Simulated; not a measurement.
**From a trial cell to the properties of LiAt (space group P6_3mc, from a cell of LiI)**

Computed with an electronic-structure code (plane waves, PAW, 600 eV cutoff): PBEsol, scalar-relativistic, no spin polarisation, 6×6×4 k-mesh, Gaussian smearing of 0.05 eV. The datasets are the program's generated set soft_2.

The start was a prototype's sites filled with these elements, not a measured cell.

Starting cell:

```yaml
crystal:
  lattice:
    - [4.86992, 0.00000, 0.00000]
    - [-2.43496, 4.21748, 0.00000]
    - [0.00000, 0.00000, 7.81458]
  atoms:
    - { symbol: At, position: [0.33333, 0.66667, 0.37816] }
    - { symbol: At, position: [0.66667, 0.33333, 0.87816] }
    - { symbol: Li, position: [0.33333, 0.66667, 0.99684] }
    - { symbol: Li, position: [0.66667, 0.33333, 0.49684] }
```

The first steps of the search for zero pressure:

| run | level | k-mesh | kind | V (Å³/atom) | P (GPa) | gap on the mesh (eV) |
| --- | --- | --- | --- | --- | --- | --- |
| 1 | PBEsol | 4×4×4 | fixed cell | 40.13 | -1.4 | 2.94 |
| 2 | PBEsol | 4×4×4 | shape and atoms relaxed, volume fixed | 40.13 | -1.4 | 2.94 |

(1) At which volume does PBEsol reach zero pressure?

Answer:

(1) 35.06 Å³/atom, about 12.6 % under the start.

The steps that followed:

| run | level | k-mesh | kind | V (Å³/atom) | P (GPa) | E − E(final) (meV/atom) | gap on the mesh (eV) |
| --- | --- | --- | --- | --- | --- | --- | --- |
| 3 | PBEsol | 4×4×4 | shape and atoms relaxed, volume fixed | 39.74 | -1.4 | – | 2.95 |
| 4 | PBEsol | 4×4×4 | shape and atoms relaxed, volume fixed | 37.76 | -0.9 | – | 3.00 |
| 5 | PBEsol | 4×4×4 | shape and atoms relaxed, volume fixed | 35.87 | -0.3 | – | 3.05 |
| 6 | PBEsol | 4×4×4 | shape and atoms relaxed, volume fixed | 35.13 | 0.0 | – | 3.07 |
| 7 | PBEsol | 6×6×4 | shape and atoms relaxed, volume fixed | 35.13 | 0.0 | 0.0 | 3.07 |
| 8 | PBEsol | 6×6×4 | shape and atoms relaxed, volume fixed | 34.99 | 0.0 | 0.0 | 3.07 |
| 9 | PBEsol | 6×6×4 | shape and atoms relaxed, volume fixed | 35.06 | 0.0 | 0.0 | 3.07 |

The final structure (symmetry read at 0.01 Å). It takes space group P6_3mc (No. 186, hexagonal). Conventional cell: a = 4.655 Å, b = 4.655 Å, c = 7.473 Å, α = 90.00°, β = 90.00°, γ = 120.00°. Around At (site symmetry 3m) lie 4 Li at 2.83 to 2.84 Å. Around Li (site symmetry 3m) lie 4 At at 2.83 to 2.84 Å. (Neighbours are counted to 15 % beyond the shortest distance.)

```
atom  site  symmetry       x       y       z
  At    2b       3m.  0.3333  0.6667  0.3772
  Li    2b       3m.  0.3333  0.6667  0.9978
```

- At the final geometry the gap, band path included, is 3.07 eV.
- The equation of state gives B0 = 14.4 GPa and B0′ = 4.4.
- The elastic tensor is positive definite (smallest eigenvalue 3.4 GPa).
- Against the elements' standard states, run alike and uncorrected, the formation energy is -1.00 eV/atom.
- The runs in the table took roughly 1.7 core-minutes.

**What lies behind the numbers.**

Formal charges At⁻, Li⁺ balance and leave closed shells on every ion, so a band insulator is expected, and the gap is 3.07 eV.

Within 0.6 eV of the edges the projected states are 100 % At 6p at the top of the valence band and 75 % Li 2s at the bottom of the conduction band. The lowest excitation takes an electron from At back to Li, as in ionic insulators.

Semilocal functionals underestimate band gaps, commonly by a third or more. For elements this heavy, spin–orbit coupling would shift levels and gaps; it isn't included here. The cutoff lies a little under the one recommended for one of the datasets.
